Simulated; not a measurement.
Mg4Te3S in space group Pmm2 (No. 25; Pearson symbol oP8) under volume change, the unnamed program at the PBEsol level (PAW), shape and atoms relaxed at each volume.

```json
[
 {"V (Å³/atom)": "27.522", "E − E(relaxed) (meV/atom)": "[?]", "P (GPa)": "[?]", "gap on the k-mesh (eV)": "[?]"},
 {"V (Å³/atom)": "28.430", "E − E(relaxed) (meV/atom)": "15.0", "P (GPa)": "2.79", "gap on the k-mesh (eV)": "1.81"},
 {"V (Å³/atom)": "29.337", "E − E(relaxed) (meV/atom)": "3.6", "P (GPa)": "1.29", "gap on the k-mesh (eV)": "1.79"},
 {"V (Å³/atom)": "30.244", "E − E(relaxed) (meV/atom)": "0.0", "P (GPa)": "0.00", "gap on the k-mesh (eV)": "1.76"},
 {"V (Å³/atom)": "31.152", "E − E(relaxed) (meV/atom)": "[?]", "P (GPa)": "[?]", "gap on the k-mesh (eV)": "[?]"},
 {"V (Å³/atom)": "32.059", "E − E(relaxed) (meV/atom)": "12.3", "P (GPa)": "-2.06", "gap on the k-mesh (eV)": "1.67"},
 {"V (Å³/atom)": "32.966", "E − E(relaxed) (meV/atom)": "26.3", "P (GPa)": "-2.88", "gap on the k-mesh (eV)": "1.61"}
]
```

Task: Some entries are withheld; supply them.

Result: 
- 27.522, E − E(relaxed) (meV/atom): 35.4
- 27.522, P (GPa): 4.46
- 27.522, gap on the k-mesh (eV): 1.82
- 31.152, E − E(relaxed) (meV/atom): 3.2
- 31.152, P (GPa): -1.11
- 31.152, gap on the k-mesh (eV): 1.72

Task: What does a third-order Birch–Murnaghan fit give for V₀, B₀ and B′?

Result: V₀ = 30.25 Å³/atom, B₀ = 39.6 GPa, B′ = 3.8.

Task: How does the gap respond to pressure near equilibrium?

Result: dE_g/d ln V ≈ -1.2 eV, so dE_g/dP = −(dE_g/d ln V)/B₀ ≈ 32 meV/GPa (for the gap sampled on this mesh).

The first step of the workflow began from a Materials Project structure, measured or hypothetical; the Crystallography Open Database copy checked does not list it. Its standing as an ambient phase is unchecked. The cell was relaxed with PBEsol under the symmetry of its start; of distortions, only those at the zone centre were tested. Spin–orbit coupling is left out wherever it is not named.

Potentials: the later of the program's two PAW sets.
